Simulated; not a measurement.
Here is the system:

CoW:
```xyz
4
Lattice="1.3417 -4.7252 0.0000 1.3417 4.7252 0.0000 0.0000 0.0000 4.1062" Properties=species:S:1:pos:R:3 pbc="T T T"
W      1.3417    -1.4758     1.0265
Co     1.3417    -4.0098     1.0265
W      1.3417     1.4758     3.0796
Co     1.3417     4.0098     3.0796
```
The run is spin-polarised; directions of the spins, atom by atom: 0 ↑ 0 ↑.

This is the r²SCAN-relaxed structure.

All from r²SCAN (plane waves, PAW), unless another level is named. Estimate the density of states at the Fermi level.

0.87 states/eV per atom (mean over ±0.08 eV).

Predict the formation energy from the elements (no fitted shifts).

0.26 eV/atom.

Space group Cmcm. The start of the workflow was typed in or built on a structure type; neither database checked (COD, Materials Project) lists it. Whether it is the stable phase at ambient conditions was not checked. The r²SCAN relaxation kept the symmetry of its start; its stability against distortions is not shown here. Spin order of the final state: ferromagnetic, the only order run, not a proven ground state. Its formation energy is positive at this level, so the cell may be metastable or incomplete. Other orbital occupations within this spin state were not tried. The references are the lowest solids computed at this level, not always the standard phases. Scalar-relativistic: spin–orbit coupling is off unless named, which matters more the heavier the elements.

Potentials: the later of the program's two PAW sets.
